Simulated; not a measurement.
A generated cell, not matched to a known phase here, of Te2Mo: Pnnm (No. 58), oP6, AFLOW prototype AB2_oP6_58_a_g (as in Fe2C); a = 5.9913 Å, b = 6.8123 Å, c = 3.5210 Å, α = 90.00°, β = 90.00°, γ = 90.00°; Mo 2a (0.000, 0.000, 0.000); Te 4g (0.196, 0.645, 0.000). The numbers are results of r2SCAN (plane waves to 500 eV, PAW, scalar-relativistic), not measurements. Element references, the lowest calculated here: Mo (Im-3m), Te (P3₁21).

Total energies (eV/atom, σ → 0; comparable only within this code, potentials and settings):

```csv
phase,E (eV/atom)
Te2Mo (Pnnm),-6319.275
Mo (Im-3m),-4967.623
Te (P3₁21),-6994.904
```

Task: What is the formation energy of this Pnnm form of Te2Mo from the elements?

Result: E_f = -6319.275 − [2 × (-6994.904) + 1 × (-4967.623)] / 3 = -0.13 eV/atom (-0.4 eV per formula unit).

A lower structure of this composition may exist. Known forms of Te2Mo include space group No. 194.

Static energies, no anion corrections, no zero-point energy. Values are rounded to 0.01 eV/atom. Not shown to be the ambient phase of their composition (a lower form may be missing, and a cell relaxed within its start's symmetry can be a saddle point): Te2Mo (Pnnm). Spin-orbit coupling is missing from these energies, which matters for elements this heavy. The compounds carry no spin polarisation.
